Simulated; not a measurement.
A starting guess for ZnO:

```
CELL_PARAMETERS angstrom
      5.61000     0.00000     0.00000
      0.00000     5.61000     0.00000
      0.00000     0.00000     5.61000
ATOMIC_POSITIONS crystal
  Zn 0.25000 0.00000 0.50000
  Zn 0.75000 0.00000 0.50000
  Zn 0.50000 0.25000 0.00000
  Zn 0.50000 0.75000 0.00000
  Zn 0.00000 0.50000 0.25000
  Zn 0.00000 0.50000 0.75000
  O  0.75000 0.50000 0.00000
  O  0.25000 0.50000 0.00000
  O  0.00000 0.75000 0.50000
  O  0.00000 0.25000 0.50000
  O  0.50000 0.00000 0.75000
  O  0.50000 0.00000 0.25000
```

**Question.** What pressure does plane-wave PAW PBE find here?

**Answer.** 2.8 GPa.

**Question.** Cell and atoms are relaxed under the start's symmetry. What changes?

**Answer.** The volume grows by 2.6 % and the energy changes by -3 meV/atom; space group Pm-3n. Structure at the end of this first relaxation, on a coarse k-mesh:
```
CELL_PARAMETERS angstrom
      5.65744     0.00000     0.00000
      0.00000     5.65744     0.00000
      0.00000     0.00000     5.65744
ATOMIC_POSITIONS crystal
  Zn 0.25000 0.00000 0.50000
  Zn 0.75000 0.00000 0.50000
  Zn 0.50000 0.25000 0.00000
  Zn 0.50000 0.75000 0.00000
  Zn 0.00000 0.50000 0.25000
  Zn 0.00000 0.50000 0.75000
  O  0.75000 0.50000 0.00000
  O  0.25000 0.50000 0.00000
  O  0.00000 0.75000 0.50000
  O  0.00000 0.25000 0.50000
  O  0.50000 0.00000 0.75000
  O  0.50000 0.00000 0.25000
```

The start of the workflow was typed in or built on a structure type; neither database checked (COD, Materials Project) lists it. It is not the phase usual at ambient conditions (space group No. 186). The cell was relaxed with PBE under the symmetry of its start; its stability against distortions is not shown here.

Potentials: the earlier of the program's two PAW sets.
